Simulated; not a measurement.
Input:

InCl:
```
CELL_PARAMETERS angstrom
      2.12034    -6.27155     0.00000
      2.12034     6.27155     0.00000
      0.00000     0.00000     4.54816
ATOMIC_POSITIONS crystal
  In 0.38566 0.61434 0.75000
  In 0.61434 0.38566 0.25000
  Cl 0.83772 0.16228 0.25000
  Cl 0.16228 0.83772 0.75000
```

This is the r²SCAN+D4-relaxed structure.

Task: All from r²SCAN+D4 in a plane-wave PAW code, unless another level is named. Estimate the Bader charges.

Result: In +0.75, Cl -0.75 e.

Space group Cmcm. The first step of the workflow began from a Materials Project structure, measured or hypothetical; the Crystallography Open Database copy checked does not list it. COD files the formula under space group No. 198, so this cell is another polymorph or a model. Its standing as an ambient phase is unchecked. The cell was relaxed with r²SCAN+D4 under the symmetry of its start; its stability against distortions is not shown here.

Potentials: the later of the program's two PAW sets.
